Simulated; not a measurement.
Be2C:
```cif
data_CBe2
_chemical_formula_sum 'Be2 C1'
_space_group_name_H-M_alt 'P 1'
_space_group_IT_number 1
_cell_length_a 3.05535
_cell_length_b 3.05535
_cell_length_c 3.05535
_cell_angle_alpha 60.000
_cell_angle_beta 60.000
_cell_angle_gamma 60.000
loop_
_space_group_symop_operation_xyz
  'x, y, z'
loop_
_atom_site_label
_atom_site_type_symbol
_atom_site_fract_x
_atom_site_fract_y
_atom_site_fract_z
_atom_site_occupancy
Be1 Be 0.25000 0.25000 0.25000 1
Be2 Be 0.75000 0.75000 0.75000 1
C1 C 0.00000 0.00000 0.00000 1
```

Relaxed with r²SCAN.

### Question
Decompose the optical modes at the zone centre into irreducible representations, and say which are infrared and Raman allowed.

### Answer
Point group m-3m: Γ_opt = T1u + T2g. Infrared: T1u. Raman: T2g.

### Question
Assign frequencies (DFPT, DFT-r²SCAN with PAW potentials; without the LO–TO term).

### Answer
T1u 642, T2g 711 cm⁻¹.

Space group Fm-3m (fluorite or antifluorite type). The cell was relaxed with r²SCAN under the symmetry of its start; phonons on a q-mesh show no instability.

Potentials: the later of the program's two PAW sets.
